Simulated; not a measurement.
An input:

Input:
```yaml
crystal:
  lattice:
    - [3.9528928477, 0.0, 0.0]
    - [0.0, 3.9528928477, 0.0]
    - [0.0, 0.0, 3.9528928477]
  atoms:
    - { symbol: Nd, position: [0.0, 0.0, 0.0] }
    - { symbol: Tl, position: [0.5, 0.5, 0.5] }
kpoints:
  mp_grid: { grid: [10, 10, 10] }
hamiltonian:
  xc: r2scan
  pseudopotentials: { kind: paw }
magnetization: { spin_polarized: true }
scf:
  occupations: { method: gaussian, width: 0.1 }
relax:
  f_tol: 0.01
  max_steps: 60
  cell: { stress_tol: 0.008 }
output: { eigenvalues: true, populations: true }
```

Question: How many symmetry operations and irreducible k-points will the run report?

Answer: 48 operations, 56 of 1000 k-points.

Question: With a cutoff of 500 eV, how many plane waves at Γ?

Answer: 1551.

It took about 90 core-seconds (a rough figure) on shared server cores.

Space group Pm-3m (CsCl type). The workflow started from a Materials Project entry (that database holds measured and hypothetical structures alike); the Crystallography Open Database files this formula in space group No. 221, but the cells were not matched. Whether it is the stable phase at ambient conditions was not checked. Symmetry was held in the r²SCAN relaxation; its stability against distortions is not shown here. The run started spin-polarised (starting moments are left out of the input above) and ended ferromagnetic, the only order run, not a proven ground state. The cell computed holds one magnetic atom, so no antiferromagnetic order was within reach. Caveat: open 4f shells can settle in a state that is not the lowest. No Hubbard U is applied. Scalar-relativistic: spin–orbit coupling is off unless named, which matters more the heavier the elements.

Potentials: the later of the program's two PAW sets.

The program is a plane-wave DFT code.
